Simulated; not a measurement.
# Polymorphs of V2S3

Computed with DFT PBE, scalar-relativistic, plane waves, PAW. Spin is collinear in cells that carry moments; the others ran without spin or lost their moments.

The zero of energy is the elements' standard structures at the same level; no fitted shifts are applied.

All energies are static (0 K, no zero-point motion). Only the structures computed here compete, so a lower one can exist. No dispersion correction is applied, so the spacing and binding between layers, chains or molecules are poorly described (P-6m2), and this can change margins and order among such cells. Kohn–Sham gaps at this level usually fall short of measured ones. No Hubbard U is applied to the 3d shell of V. The reference form of S is held partly by dispersion forces, which this level lacks. The magnetic state reached may not be the lowest.

Invented guesses were relaxed alike, and ends that match in structure, energy and magnetic state were merged. ΔE counts from the first row. Coordination counts S atoms around V (those within 1.25 times the shortest such distance or 1.15 times the sum of covalent radii; a plus sign parts nearer from farther groups). The ends were matched against large subsets of the Crystallography Open Database and the Materials Project, so a missing match doesn't prove that a structure is unreported.

| # | reached from | type and space group | atoms | Å³/atom | coordination | ΔE (meV/atom) | gap on mesh (eV) | moments | in databases |
| --- | --- | --- | --- | --- | --- | --- | --- | --- | --- |
| 1 | random cell | P-6m2 (No. 187) | 5 | 17.9 | V 6 | 0 | 0.00 | none | no match |
| 2 | Ga3Ni2 type (P-3m1) | La2O3 (A sesquioxide), P-3m1 (No. 164) | 5 | 16.9 | V 4+3 | 298 | 0.23 | parallel, 1.7 μB | no match |
| 3 | random cell | P6/mmm (No. 191) | 5 | 22.2 | V 6 | 351 | 0.00 | parallel, 1.6 μB | no match |

The lowest: Space group P-6m2 (No. 187), hexagonal, a = 3.170 Å, c = 10.311 Å. V has 6 S at 2.34–2.40 Å; S on a site of symmetry 3m is surrounded by 3 V at 2.34 Å; S on a site of symmetry -6m2 has 6 V at 2.40 Å. Its energy over the elements is −0.92 eV/atom. A negative formation energy is needed for stability but isn't enough: competing phases decide. An observed structure of this formula, if there is one, may be missing.

```cif
data_structure
_symmetry_space_group_name_H-M 'P-6m2'
_symmetry_Int_Tables_number 187
_cell_length_a 3.1703
_cell_length_b 3.1703
_cell_length_c 10.3106
_cell_angle_alpha 90.000
_cell_angle_beta 90.000
_cell_angle_gamma 120.000
_cell_volume 89.75
loop_
_atom_site_label
_atom_site_type_symbol
_atom_site_symmetry_multiplicity
_atom_site_Wyckoff_symbol
_atom_site_fract_x
_atom_site_fract_y
_atom_site_fract_z
_atom_site_occupancy
V1 V 2 g 0.00000 0.00000 0.84909 1
S1 S 2 h 0.33333 0.66667 0.70803 1
S2 S 1 e 0.66667 0.33333 0.00000 1
```

The second: Space group P-3m1 (No. 164), trigonal, a = 3.879 Å, c = 6.464 Å. Around V lie 4 S at 2.37–2.50 Å and 3 S at 2.75 Å; S on a site of symmetry -3m is surrounded by 6 V at 2.75 Å and 6 S at 3.26 Å; S on a site of symmetry 3m has 4 V at 2.37–2.50 Å, 3 S at 2.83 Å and 3 S at 3.26 Å. Counting S atoms around V, the first has V 6 and the second has V 4+3. Cells relaxed within their symmetry can be saddle points.

```xyz
5
Lattice="3.8795 0.0000 0.0000 -1.9397 3.3597 0.0000 0.0000 0.0000 6.4642" Properties=species:S:1:pos:R:3 pbc="T T T"
V     0.0000    2.2398    1.5914
V     1.9397    1.1199    4.8728
S     0.0000    0.0000    0.0000
S     0.0000    2.2398    4.0947
S     1.9397    1.1199    2.3695
```

Some types were kept out of the candidates beforehand, so the set may lack a known form.
